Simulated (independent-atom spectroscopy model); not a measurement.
Angle-resolved photoemission from 2.5 nm Be on SiC

Simulated: angle-resolved photoelectron peak ratio of a uniform film on a substrate, with effective attenuation lengths from TPP-2M inelastic mean free paths (nominal band gaps) corrected for elastic scattering by the single-scattering albedo, Dirac-Hartree-Slater cross sections, magic-angle geometry in the dipole approximation. Angles are from the surface normal. Film Be (1.69 g/cm³) on SiC (3.21 g/cm³), photon energy 1486.7 eV, peaks Be 1s (film) and C 1s (substrate).

Attenuation lengths: 3.11 nm for the film peak in the film, 2.79 nm for the substrate peak in the film and 2.32 nm in the substrate.

The ratio is R = R∞·[1 − exp(−d/(L_f cos θ))]/exp(−d/(L_s cos θ)), with L_f and L_s the first two lengths and R∞ = 0.6140 the ratio of the bulk signals, which holds the third.

```
emission angle (°)  film/substrate ratio
                 0                 0.832
                10                 0.852
                20                 0.917
                30                  1.05
                40                  1.29
                45                  1.48
                50                  1.77
                55                  2.21
```
